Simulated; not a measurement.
TaN in space group P-62m (No. 189; Ta on 1a, Ta on 2d, N on 3f) at seven volumes, DFT-PBEsol with PAW potentials, shape and atoms relaxed at each. One row is withheld.

| V (Å³/atom) | P (GPa) |
|---|---|
| 10.199 | 37.84 |
| 10.535 | 23.18 |
| 10.872 | 10.67 |
| 11.208 | 0.00 |
| 11.544 | ? |
| 11.880 | -16.87 |
| 12.217 | -23.48 |

Fit the shown pressures and predict the withheld one.

P = (3/2)B₀(x^(7/2) − x^(5/2))[1 + (3/4)(B′ − 4)(x − 1)] with x = (V₀/V)^(2/3). Least squares on the six rows gives V₀ = 11.208 Å³/atom, B₀ = 328 GPa, B′ = 4.27. At V = 11.544, x = 0.9805 and P = -9.10 GPa. The run itself gave -9.10 GPa.

The workflow started from a Materials Project entry (that database holds measured and hypothetical structures alike); the Crystallography Open Database files this formula in space group No. 189, but the cells were not matched. This is the structure of ε-TaN, the phase usual at ambient conditions; rocksalt TaN (space group No. 225) is a high-temperature form that can be kept as a metastable one. The PBEsol relaxation kept the symmetry of its start; of distortions, only those at the zone centre were tested. No spin polarisation was allowed. Spin–orbit coupling is left out wherever it is not named.

Potentials: the earlier of the program's two PAW sets. The files were generated under PBE; for other functionals the program regenerates the frozen cores, and for LDA and PBEsol the local potential too.
